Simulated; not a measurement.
ZrGe₂:
```
ZrGe2
1.0
    4.32272     0.00000     0.00000
   -2.16136     3.74359     0.00000
    0.00000     0.00000     3.43404
Zr Ge
1 2
Direct
  0.00000   0.00000   0.00000
  0.33333   0.66667   0.50000
  0.66667   0.33333   0.50000
```

Relaxed with PBEsol. Special points in fractions of this cell's reciprocal vectors: Γ (0.000, 0.000, 0.000); M (0.500, 0.000, 0.000); K (0.333, 0.333, 0.000); A (0.000, 0.000, 0.500); L (0.500, 0.000, 0.500); H (0.333, 0.333, 0.500).

Question: List the band energies nearest the Fermi level at these points for PBEsol with spin–orbit coupling (plane waves, PAW).

Answer: In eV from the Fermi level; about four levels below and three above (degenerate sets whole), none deeper than 8.9 eV; points with the same levels are listed once.

| k | below | above |
|---|---|---|
| Γ | -1.84 -1.84 -0.16 -0.16 | 0.76 0.76 0.93 0.93 |
| M | -3.56 -3.56 -1.07 -1.07 | 0.36 0.36 0.40 0.40 |
| K | -0.21 -0.21 -0.15 -0.15 | 4.79 4.79 4.93 4.93 |
| A | -0.48 -0.48 -0.41 -0.41 | 1.16 1.16 3.67 3.67 |
| L | -3.98 -3.98 -0.52 -0.52 | 1.28 1.28 1.51 1.51 |
| H | -3.79 -3.79 -3.75 -3.75 | 0.44 0.44 0.66 0.66 0.67 0.67 |

Space group P6/mmm. A made-up cell: these elements were put on the sites of a structure type; neither database checked (COD, Materials Project) lists it. COD files the formula under space group No. 63, so this cell is another polymorph or a model. Whether it is the stable phase at ambient conditions was not checked. The cell was relaxed with PBEsol under the symmetry of its start; of distortions, only those at the zone centre were tested. No spin polarisation was allowed.

Potentials: the earlier of the program's two PAW sets. The files were generated under PBE; for other functionals the program regenerates the frozen cores, and for LDA and PBEsol the local potential too.
